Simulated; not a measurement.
An unnamed-code run. Input:

Unnamed-code input:
```yaml
crystal:
  lattice:
    - [6.7944680252, 3.9233525304, 0.0]
    - [-6.7944680252, 3.9233525304, 0.0]
    - [-4.5282543124, 0.0, 6.4076179649]
  atoms:
    - { symbol: Si, position: [0.9986567401, 0.0013432599, 0.996168593] }
    - { symbol: Ge, position: [0.3720447108, 0.1220371309, 0.1279304908] }
    - { symbol: Ge, position: [0.498566908, 0.501433092, 0.0012741953] }
    - { symbol: Ge, position: [0.8779628691, 0.6279552892, 0.1279304908] }
    - { symbol: Ge, position: [0.4972508275, 0.9972557898, 0.9970631582] }
    - { symbol: Ge, position: [0.8778854914, 0.1221145086, 0.1278573141] }
    - { symbol: Ge, position: [0.0027442102, 0.5027491725, 0.9970631582] }
    - { symbol: Si, position: [0.3749871384, 0.6250128616, 0.1251159632] }
    - { symbol: Si, position: [0.5023960156, 0.0024680732, 0.5026872447] }
    - { symbol: Si, position: [0.8749857542, 0.1250142458, 0.6251140556] }
    - { symbol: Si, position: [0.9975319268, 0.4976039844, 0.5026872447] }
    - { symbol: Ge, position: [0.3720838105, 0.6279161895, 0.6220527733] }
    - { symbol: Si, position: [0.0014248669, 0.9985751331, 0.5038012996] }
    - { symbol: Si, position: [0.3723219768, 0.1223009582, 0.622285643] }
    - { symbol: Ge, position: [0.5014577121, 0.4985422879, 0.4986827326] }
    - { symbol: Si, position: [0.8776990418, 0.6276780232, 0.622285643] }
kpoints:
  mp_grid: { grid: [5, 5, 5] }
hamiltonian:
  xc: r2scan
  pseudopotentials: { paw: { folder: ./paw }, kind: paw }
scf:
  occupations: { method: gaussian, width: 0.01 }
relax:
  f_tol: 0.002
  max_steps: 60
  cell: { stress_tol: 0.008 }
output: { eigenvalues: true }
```

Output (shortened):

```
Relaxation: its limit of steps is 60 (relax.max_steps)
Pseudopotentials: kind: paw
Pseudopotential: Si, paw, valence charge 4
Pseudopotential: Ge, paw, valence charge 14
Functional definition: r2SCAN
Crystal: 16 atoms, lattice volume = 341.617 Å³
Basis set: ecut = 500 eV, 8657 PW (Γ), exchange–correlation on 240×240×240 points (64 copies of the dense FFT grid, shifted against one another)
Bands: 88, of which v1, the nominal top of the filled ones, is band 72 counted from 1 (71 counted from 0)
Symmetry: 2 space group operations
Space group: Cm (ITA 8), of the structure as read, at distance tolerance 7.0e-5 Å
k-points: 39 of 125 (time reversal used)
PAW frozen core: Si, regenerated for the run's functional
PAW frozen core: Ge, regenerated for the run's functional
Initial density: superposition of atomic densities (chi_scale 0.1, normalization cell, long waves kept (reshape's long-wave potential 0.03 eV rms))
Initial wavefunctions: pseudopotential atomic-orbital guess
Eigensolver: davidson
Functional: x = r2scan, c = r2scan; τ floored in thin density (d = 2e-4 eV/Å³)
all-band conjugate gradients solve this SCF's bands
SCF 1 converged in 9 iterations: F = -39535.667605 eV  dr2 = 1.42e-8
relax step   1: F+E_penalty+E_count = -39535.66760501 eV  Δ(F+E_penalty+E_count) = +0.000e0 eV  max|allowed force component| = 1.776e-3 eV/Å  Δτ_max = 0.0000 Å  P = +0.008 GPa  Ω = 341.617 Å³  (9 SCF iters, dr2 threshold 1.00e-7 eV, accepted)
density extrapolation: transplant  |δρ|_rms = 4.197e-2 e/Å³  SAD shift = 9.773e-4 e/Å³
Crystal: 16 atoms, lattice volume = 341.646 Å³
Initial density: handed on by an earlier stage of this run
Initial wavefunctions: those handed on with the density
SCF 2 converged in 6 iterations: F = -39535.667603 eV  dr2 = 3.93e-11
relax step   2: F+E_penalty+E_count = -39535.66760272 eV  Δ(F+E_penalty+E_count) = +2.284e-6 eV  max|allowed force component| = 4.502e-4 eV/Å  Δτ_max = 0.0003 Å  P = +0.001 GPa  Ω = 341.646 Å³  energy of the carried Pulay correction = -4.032e-6 eV  (6 SCF …
Crystal: 16 atoms, lattice volume = 341.646 Å³
Initial wavefunctions: pseudopotential atomic-orbital guess (no wavefunctions were taken with the density)
SCF 3 converged in 6 iterations: F = -39535.667609 eV  dr2 = 7.90e-13
relax step   3: F+E_penalty+E_count = -39535.66760897 eV  Δ(F+E_penalty+E_count) = -6.248e-6 eV  max|allowed force component| = 4.505e-4 eV/Å  Δτ_max = 0.0000 Å  P = +0.001 GPa  Ω = 341.646 Å³  stress off target by 2.61e-3 GPa  SCF on the basis re-selected at …
SCF converged after 6 iterations
Stability not checked: this state was not tested for a lower state beside it, because too few of the mixer's solves of this state at the end of the SCF gave a …
Free energy (F): -39535.667609 eV
Harris-Foulkes:  -39535.667609 eV  (|F-HF|=1.46e-11)
Internal energy: -39535.667609 eV  (E = F + TS)
E sigma→0 (E₀):  -39535.667609 eV
Fermi energy:    7.647841 eV
--- Per-component energies (eV) ---
  E_band       = -1303.530089
  E_kinetic    = 1065.027593
  E_local      = -21221.663440  (includes V_loc(G=0)·N_el)
  E_nonlocal   = 1925.002607
  E_hartree    = 10138.571157
  E_xc         = -948.240415
  E_vxc        = -952.471511  (∫ρ·V_xc dr)
  E_paw        = -20359.762533  (= ΣΔE_a)
  E_vpaw       = -2440.852606  (= ΣTr[D̂ρ^β])
  E_aug_tail   = 0.000080  (compensation charges beyond the density's cutoff)
  E_vtau       = 44.284906  (kinetic-family band-sum trace: ∫τ·v_τ [+ j·A + Jᵃ·Aᵃ] dr)
  E_ewald      = -10125.305108
  E_core_change = -9.297550  (= ΣΔE_core)
  E_smearing   =  0.000000  (= −TS)
  E_closure    =  0.000000  (closes the sum)
  Σ components = -39535.667609   (vs F -39535.667609, Δ=0.00e0)
--- Forces (eV/Å), atoms counted from 1 ---
  atom   1  Si     0.00019234     0.00000000     0.00030230
  atom   2  Ge    -0.00000823     0.00021190    -0.00027104
  atom   3  Ge     0.00005649     0.00000000     0.00005674
  atom   4  Ge    -0.00000823    -0.00021190    -0.00027104
  atom   5  Ge    -0.00000428    -0.00013496     0.00027774
  atom   6  Ge    -0.00026458     0.00000000    -0.00026835
  atom   7  Ge    -0.00000428     0.00013496     0.00027774
  atom   8  Si     0.00007923     0.00000000    -0.00014102
  atom   9  Si     0.00013279    -0.00002573    -0.00025779
  atom  10  Si    -0.00015897     0.00000000     0.00014188
  atom  11  Si     0.00013279     0.00002573    -0.00025779
  atom  12  Ge     0.00026214     0.00000000     0.00034390
  atom  13  Si    -0.00002239     0.00000000    -0.00009912
  atom  14  Si    -0.00012112     0.00033335     0.00030832
  atom  15  Ge    -0.00014290     0.00000000    -0.00045046
  atom  16  Si    -0.00012112    -0.00033335     0.00030832
  max |Σ_I F_I| component: 3.19e-7 eV/Å
--- Stress (GPa, compression-positive) ---
        0.001330       0.000000       0.001304
        0.000000       0.000011       0.000000
        0.001304       0.000000       0.001285
  P = ⅓ Tr σ = 0.0009 GPa (0.009 kbar)
  The stress holds the Pulay correction. Without it, at fixed plane waves, as pw.x and ABINIT print it: P = -0.0211 GPa
  The stress includes an estimate of the error left by incomplete SCF convergence (largest component  0.0000 GPa …
--- Band table (eV; the first three rows and the last of 39) ---
  k-point 0: bands = ["-17.8536", "-17.8463", "-17.8247", "-17.8205", "-17.8066", "-17.7943", "-17.7922", "-17.7750", "-17.7289", "-17.7260", "-17.7256", "-17.7230", "-17.7132", "-17.7096", "-17.7009", "-17.7003", "-17.6929", "-17.6849", "-17.6773", …
  k-point 1: bands = ["-17.8536", "-17.8472", "-17.8247", "-17.8201", "-17.8064", "-17.7940", "-17.7923", "-17.7743", "-17.7287", "-17.7257", "-17.7252", "-17.7230", "-17.7132", "-17.7096", "-17.7010", "-17.7007", "-17.6927", "-17.6847", "-17.6775", …
  k-point 2: bands = ["-17.8537", "-17.8486", "-17.8248", "-17.8196", "-17.8062", "-17.7937", "-17.7924", "-17.7731", "-17.7285", "-17.7253", "-17.7244", "-17.7230", "-17.7133", "-17.7097", "-17.7020", "-17.7004", "-17.6924", "-17.6843", "-17.6779", …
  k-point 38: bands = ["-17.8561", "-17.8476", "-17.8236", "-17.8203", "-17.8066", "-17.7937", "-17.7911", "-17.7733", "-17.7288", "-17.7248", "-17.7230", "-17.7225", "-17.7117", "-17.7090", "-17.7016", "-17.7004", "-17.6953", "-17.6857", "-17.6776", …
  band table: 88 of 88 bands, residual norms ≤ 1.0e-3 eV
--- Relaxed structure (2 steps of the walk, 2 accepted, 1 SCFs on fresh bases) ---
  F+E_penalty+E_count = -39535.66760897 eV   max|allowed force component| = 4.505e-4 eV/Å   (the final SCF, on the basis selected at the relaxed cell)
to start a new deck from the relaxed geometry:
  cell:  # Å, volume = 341.6464 Å³
    - [6.794585076347826, 3.9235287118834687, -0.00018804103740435157]
    - [-6.794585076347826, 3.9235287118834687, 0.00018804103740435157]
    - [-4.528509657261127, 0.0, 6.407896973726232]
  atoms:
    - { symbol: Si, position: [0.9986549787491583, 0.001345021250841627, 0.9961795754290902] }
    - { symbol: Ge, position: [0.3720499947664155, 0.12203035827125452, 0.1279409705201165] }
    - { symbol: Ge, position: [0.49856963470160265, 0.5014303652983974, 0.0012448057618217095] }
    - { symbol: Ge, position: [0.8779696417287455, 0.6279500052335847, 0.1279409705201165] }
    - { symbol: Ge, position: [0.4972637682102245, 0.9972816180978263, 0.9970511195298165] }
    - { symbol: Ge, position: [0.8778931988825937, 0.12210680111740624, 0.12789252274030305] }
    - { symbol: Ge, position: [0.0027183819021733835, 0.5027362317897752, 0.9970511195298165] }
    - { symbol: Si, position: [0.3749833104710955, 0.6250166895289044, 0.12509486584359644] }
    - { symbol: Si, position: [0.5024070650126549, 0.002476223242046771, 0.5026978236718616] }
    - { symbol: Si, position: [0.8749879962767371, 0.12501200372326293, 0.6251184127469909] }
    - { symbol: Si, position: [0.9975237767579532, 0.49759293498734514, 0.5026978236718616] }
    - { symbol: Ge, position: [0.3720749388525957, 0.6279250611474043, 0.6220247510233781] }
    - { symbol: Si, position: [0.0014312565892749263, 0.998568743410725, 0.5038297997779475] }
    - { symbol: Si, position: [0.3723172518899692, 0.12230486513181721, 0.6222762490255382] }
    - { symbol: Ge, position: [0.5014596705406226, 0.49854032945937743, 0.49868294128220697] }
    - { symbol: Si, position: [0.8776951348681828, 0.6276827481100308, 0.6222762490255382] }
```

Cost: around 9 core-minutes (rough) on shared cores.

The start of the workflow was typed in or built on a structure type; neither database checked (COD, Materials Project) lists it. Whether it is the stable phase at ambient conditions was not checked. Symmetry was held in the r²SCAN relaxation; its stability against distortions is not shown here. Spin–orbit coupling is left out wherever it is not named.

Potentials: the earlier of the program's two PAW sets. The files were generated under PBE; for other functionals the program regenerates the frozen cores, and for LDA and PBEsol the local potential too.

The unnamed code is a plane-wave DFT program.
